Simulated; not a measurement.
Sc2H2NO2:
```
CELL_PARAMETERS angstrom
      3.19312     0.00000     0.00000
     -1.59656     2.76532     0.00000
      0.00000     0.00000    40.00000
ATOMIC_POSITIONS crystal
  H  0.33333 0.66667 0.41474
  O  0.33333 0.66667 0.43879
  Sc 0.66667 0.33333 0.46930
  N  0.00000 0.00000 0.50000
  Sc 0.33333 0.66667 0.53070
  O  0.66667 0.33333 0.56121
  H  0.66667 0.33333 0.58526
```
Free-standing layer in the xy plane with vacuum along z and no interaction between images.

Relaxed with r²SCAN+D4.

Question: All from r²SCAN+D4 in a plane-wave PAW code, unless another level is named. Give the electronic character.

Answer: metallic.

Question: Predict the work function.

Answer: 2.18 eV.

Space group P-3m1 (M2XT2 MXene (fcc sites)-type). The layer was typed in or built on a layer type; whether it exists free-standing was not checked. The r²SCAN+D4 relaxation kept the symmetry of its start; its stability against distortions is not shown here. The workflow began spin-polarised and lost its moments.

Potentials: the later of the program's two PAW sets.
